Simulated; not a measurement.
W2CCl2:
```yaml
crystal:
  lattice:
    - [3.36682, 0.00000, 0.00000]
    - [-1.68341, 2.91575, 0.00000]
    - [0.00000, 0.00000, 37.00000]
  atoms:
    - { symbol: Cl, position: [0.33333, 0.66667, 0.42712] }
    - { symbol: W, position: [0.66667, 0.33333, 0.47546] }
    - { symbol: C, position: [0.00000, 0.00000, 0.50000] }
    - { symbol: W, position: [0.33333, 0.66667, 0.52454] }
    - { symbol: Cl, position: [0.66667, 0.33333, 0.57288] }
```
The layer is periodic in x and y and isolated along z.

Relaxed with r²SCAN+D4. Special points in fractions of this cell's reciprocal vectors: Γ (0.000, 0.000, 0.000); M (0.500, 0.000, 0.000); K (0.333, 0.333, 0.000).

Question: List the band energies nearest the valence-band maximum at these points for r²SCAN+D4 with spin–orbit coupling in a plane-wave PAW code.

Answer: In eV from the valence-band maximum; about four levels below and three above (degenerate sets whole), none deeper than 8.9 eV; points with the same levels are listed once.

| k | below | above |
|---|---|---|
| Γ | -3.59 -3.59 -0.01 -0.01 | 0.53 0.53 0.92 0.92 |
| M | -1.03 -1.03 0.00 0.00 | 0.29 0.29 0.90 0.90 |
| K | -2.11 -2.11 -1.92 -1.92 | 1.19 1.19 1.47 1.47 |

Space group P-3m1 (M2XT2 MXene (fcc sites)-type). The layer was typed in or built on a layer type; whether it exists free-standing was not checked. The cell was relaxed with r²SCAN+D4 under the symmetry of its start; its stability against distortions is not shown here. The run is not spin-polarised.

Potentials: the later of the program's two PAW sets.
